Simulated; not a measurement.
# Energy over volume and axial ratio for AlP (zinc blende)

AlP (zinc blende), conventional cell a = b = c = 5.4785 Å, α = β = γ = 90.00°. The calculation uses the primitive cell of 2 atoms, to which meshes and values per cell refer.

The relaxed cell is deformed in two ways at once: its volume V is scaled, and at that volume it is stretched along z (the c axis of the conventional cell) so that c/a changes. Fractional atomic positions are held.

Calculation: r2SCAN (plane waves to 500 eV, PAW, scalar-relativistic). k mesh 10×10×10 (Γ-centred), Fermi-Dirac smearing 0.05 eV. E stands for the smeared free energy. Compression counts positive. AlP was relaxed with its symmetry unable to fall. ΔE is measured from the relaxed starting cell.

ΔE (meV/atom), with V/V₀ across and (c/a)/(c/a)₀ down:

```csv
(c/a)/(c/a)₀ \ V/V₀,0.960,0.980,1.000,1.020,1.040
0.920,27.0,20.3,18.6,21.5,28.5
0.960,14.3,7.0,4.7,7.1,13.7
1.000,10.0,2.4,0.0,2.2,8.7
1.040,14.5,7.1,4.9,7.3,13.8
1.080,28.6,21.6,19.8,22.5,29.4
```

σzz − σxx (GPa), with V/V₀ across and (c/a)/(c/a)₀ down:

```csv
(c/a)/(c/a)₀ \ V/V₀,0.960,0.980,1.000,1.020,1.040
0.920,4.67,4.80,4.90,4.99,5.06
0.960,2.53,2.58,2.63,2.66,2.69
1.000,0.00,0.00,0.00,0.00,0.00
1.040,-2.92,-2.96,-2.99,-3.01,-3.02
1.080,-6.23,-6.29,-6.32,-6.35,-6.35
```

What the scan shows:

| Quantity | Result |
|---|---|
| Shear modulus C′ = (C11 − C12)/2 (fit, atoms clamped) | 35 GPa |
| Lowest place on the grid | V/V₀ = 1.000, (c/a)/(c/a)₀ = 1.000 (0.0 meV/atom) |
| Highest place on the grid | V/V₀ = 1.040, (c/a)/(c/a)₀ = 1.080 (29.4 meV/atom) |

(A scan under strain: stresses follow from slopes of the energy per volume, elastic moduli from its curvatures.)
